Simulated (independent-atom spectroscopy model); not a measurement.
Calculated thin-foil intensities (RBEB ionisation, xraylib yields and rates) for an ideal detector. Only a fixed set of main lines is modelled (Kα, Kβ; from Sc Lℓ, Lη, Lα, Lβ1-4,6,15, Lγ1-3; from Gd Mα and Mβ, which are rough), and Siegbahn partners within 80 eV are merged at their weighted mean. Lines under 0.5 % are left out. Conditions: 200 keV beam, spectrum up to 40 keV.

Q: Which composition gives this spectrum?

```csv
energy (keV),relative intensity
2.503,2.7
2.660,0.81
2.838,72.9
2.990,27.1
3.062,6.3
3.087,0.51
3.172,5.9
3.329,2.3
3.553,1.1
5.177,4.1
5.817,1.2
5.843,100.0
6.438,6.7
6.457,44.4
6.571,9.6
6.617,0.95
6.844,16.7
7.484,7.7
7.784,3.9
21.020,9.0
21.177,16.9
23.809,4.6
24.299,0.77
```

In this model the signal per atom, relative to the largest, is 1.00 for the peak at 2.838, 0.914 for the peak at 5.843.

A. EuPd
B. Eu₂Pd₃
C. Eu₅Pd₂
D. Eu₃Pd₂

A: D. Assignments: 2.503 Pd Lℓ, 2.660 Pd Lη, 2.838 Pd Lα1,2, 2.990 Pd Lβ1, 3.062 Pd Lβ3,4, 3.087 Pd Lβ6, 3.172 Pd Lβ2,15, 3.329 Pd Lγ1, 3.553 Pd Lγ2,3, 5.177 Eu Lℓ, 5.817 Eu Lη, 5.843 Eu Lα1,2, 6.438 Eu Lβ4, 6.457 Eu Lβ1, 6.571 Eu Lβ3, 6.617 Eu Lβ6, 6.844 Eu Lβ2,15, 7.484 Eu Lγ1, 7.784 Eu Lγ2,3, 21.020 Pd Kα2, 21.177 Pd Kα1, 23.809 Pd Kβ1,3, 24.299 Pd Kβ2. Intensity over signal per atom gives Pd 72.9/1.00 ≈ 73, Eu 100.0/0.914 ≈ 110, in the ratio 2 : 3.
